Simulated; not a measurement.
An input:

Input:
```yaml
crystal:
  lattice:
    - [0.0, 4.0574239128, 4.223842806]
    - [2.3622901874, 0.0, 4.223842806]
    - [2.3622901874, 4.0574239128, 0.0]
  atoms:
    - { symbol: Ti, position: [0.5, 0.5, 0.5] }
    - { symbol: Ti, position: [0.75, 0.75, 0.75] }
    - { symbol: Si, position: [0.836225618, 0.163774382, 0.836225618] }
    - { symbol: Si, position: [0.163774382, 0.836225618, 0.163774382] }
    - { symbol: Si, position: [0.413774382, 0.086225618, 0.413774382] }
    - { symbol: Si, position: [0.086225618, 0.413774382, 0.086225618] }
kpoints:
  mp_grid: { grid: [11, 11, 11] }
basis: { xc_grid: 2 }
hamiltonian:
  xc: lda
  pseudopotentials: { paw: { folder: ./paw }, kind: paw }
scf:
  occupations: { method: gaussian, width: 0.05 }
relax:
  f_tol: 0.002
  max_steps: 60
  cell: { stress_tol: 0.015 }
output: { eigenvalues: true }
```

**Question.** How many symmetry operations and irreducible k-points will the run report?

**Answer.** 8 operations, 216 of 1331 k-points.

**Question.** With a cutoff of 420 eV, how many plane waves at Γ?

**Answer.** 1573.

It took very roughly 4 core-minutes on shared server cores.

Space group Fddd. The cell was relaxed with LDA under the symmetry of its start. The run is not spin-polarised.

Potentials: the earlier of the program's two PAW sets. The files were generated under PBE; for other functionals the program regenerates the frozen cores, and for LDA and PBEsol the local potential too.

The program is a plane-wave DFT code.
